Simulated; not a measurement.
CaZn$_{2}$P$_{2}$:
```yaml
crystal:
  lattice:
    - [4.01310, 0.00000, 0.00000]
    - [-2.00655, 3.47545, 0.00000]
    - [0.00000, 0.00000, 6.81299]
  atoms:
    - { symbol: Ca, position: [0.00000, 0.00000, 0.00000] }
    - { symbol: Zn, position: [0.33333, 0.66667, 0.63318] }
    - { symbol: Zn, position: [0.66667, 0.33333, 0.36682] }
    - { symbol: P, position: [0.66667, 0.33333, 0.73650] }
    - { symbol: P, position: [0.33333, 0.66667, 0.26350] }
```

Relaxed with r²SCAN. Special points in fractions of this cell's reciprocal vectors: Γ (0.000, 0.000, 0.000); M (0.500, 0.000, 0.000); K (0.333, 0.333, 0.000); A (0.000, 0.000, 0.500); L (0.500, 0.000, 0.500); H (0.333, 0.333, 0.500).

Q: List the band energies nearest the valence-band maximum at these points for the unnamed program at the r²SCAN level (PAW).

A: In eV from the valence-band maximum; about four levels below and three above (degenerate sets whole), none deeper than 8.9 eV; points with the same levels are listed once.

```json
[
 {"k": "Γ", "below": "-1.37 -1.37 -0.10 0.00 0.00", "above": "1.43 2.24 2.68"},
 {"k": "M", "below": "-3.29 -2.61 -2.30 -1.53", "above": "1.12 3.24 3.37"},
 {"k": "K", "below": "-4.62 -2.58 -2.58 -2.47", "above": "3.31 3.68 3.68"},
 {"k": "A", "below": "-0.88 -0.88 -0.74 -0.74", "above": "1.46 2.66 3.09 3.09"},
 {"k": "L", "below": "-2.83 -2.75 -1.30 -1.26", "above": "1.45 2.10 2.87"},
 {"k": "H", "below": "-4.26 -3.06 -1.98 -1.98", "above": "2.46 2.46 4.45"}
]
```

Space group P-3m1. The first step of the workflow began from a Materials Project structure, measured or hypothetical; the Crystallography Open Database files this formula in space group No. 164, but the cells were not matched. Whether it is the stable phase at ambient conditions was not checked. The cell was relaxed with r²SCAN under the symmetry of its start; whether a distortion lowers the energy is not shown.

Potentials: the later of the program's two PAW sets.
